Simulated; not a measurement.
BRh (NiAs type), relaxed and computed with several functionals (plane waves, PAW).

```tsv
functional	a (Å)	c (Å)	V (Å³/atom)	ΔH_f (eV/atom)	B₀ by P(V) fit (GPa)	K_Hill (GPa)	G_Hill (GPa)	highest Γ mode, no LO–TO term (cm⁻¹)	Θ_D (K)
r²SCAN	3.359	4.133	10.10	-0.44	291	294	114	566	540
PBEsol	?	?	?	?	?	?	?	?	?
LDA	3.334	4.061	9.77	-0.42	314	317	120	591	550
```

What belongs in the gaps?


- PBEsol, a (Å): 3.354
- PBEsol, c (Å): 4.090
- PBEsol, V (Å³/atom): 9.96
- PBEsol, ΔH_f (eV/atom): -0.43
- PBEsol, B₀ by P(V) fit (GPa): 298
- PBEsol, K_Hill (GPa): 302
- PBEsol, G_Hill (GPa): 116
- PBEsol, highest Γ mode, no LO–TO term (cm⁻¹): 586
- PBEsol, Θ_D (K): 542

Standing as an ambient phase not checked: BRh, NiAs type. All cells were relaxed under the symmetry of their starts (and spin orders); stability against distortions was not tested throughout. Rows with no word on spin ran without spin polarisation. Spin–orbit coupling is left out wherever it is not named.

Potentials: the later of the program's two PAW sets.

The program is a plane-wave DFT code.

Formation energies count from the lowest solids of the elements computed at the same level, not from gases.
